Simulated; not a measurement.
MgO:
```
CELL_PARAMETERS angstrom
      5.51039     0.00000     0.00000
      0.00000     5.51039     0.00000
      0.00000     0.00000     3.27622
ATOMIC_POSITIONS crystal
  Mg 0.32052 0.67948 0.00000
  Mg 0.67948 0.32052 0.00000
  Mg 0.82052 0.82052 0.50000
  Mg 0.17948 0.17948 0.50000
  O  0.31659 0.31659 0.00000
  O  0.68341 0.68341 0.00000
  O  0.18341 0.81659 0.50000
  O  0.81659 0.18341 0.50000
```

Cartesian axes are those of the cell as given.

### Question
Give the high-frequency dielectric tensor and the Born effective charge tensors of the independent atoms from DFPT, PBEsol (plane waves, PAW).

### Answer

ε∞:
```
3.01  0.00  0.00
0.00  3.01  0.00
0.00  0.00  2.96
```
Z* of atom 1 (Mg), rows: field, columns: displacement, in e:
```
 1.81  -0.09   0.00
-0.09   1.81   0.00
 0.00   0.00   1.78
```
Z* of atom 5 (O), rows: field, columns: displacement, in e:
```
-1.81  -0.11   0.00
-0.11  -1.81   0.00
 0.00   0.00  -1.78
```

Space group P4_2/mnm. The start of the workflow was typed in or built on a structure type; neither database checked (COD, Materials Project) lists it. It is not the phase usual at ambient conditions (space group No. 225). Symmetry was held in the PBEsol relaxation; phonons on a q-mesh show no instability.

Potentials: the later of the program's two PAW sets.
